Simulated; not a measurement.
According to PBEsol in a plane-wave PAW code, C in the hexagonal phase (P6_3/mmc; C on 6h) relaxes to a = 4.436 Å, c = 2.520 Å.

It is gapped at this level: 2.25 eV (direct). The valence maximum lies at Γ and the conduction minimum at Γ. HSE06 on the same cell gives 3.28 eV. The electron mass is 0.14, 0.14, 1.2 mₑ (principal values).

An equation-of-state fit gives a bulk modulus of 326 GPa. The relaxed-ion elastic constants in GPa are C11 = 591, C12 = 209, C13 = 94.8, C33 = 1050, C44 = 363. The elastic constants imply a Debye temperature near 1730 K. Perturbation theory gives ε∞ = 6.08 (xx = yy), 4.56 (zz). The highest mode at Γ lies at 1456 cm^-1.

The start of the workflow was typed in or built on a structure type. Its sites differ from those of the usual phase in this space group: another stacking or structure type. The PBEsol relaxation kept the symmetry of its start; its stability against distortions is not shown here.

Potentials: the later of the program's two PAW sets.
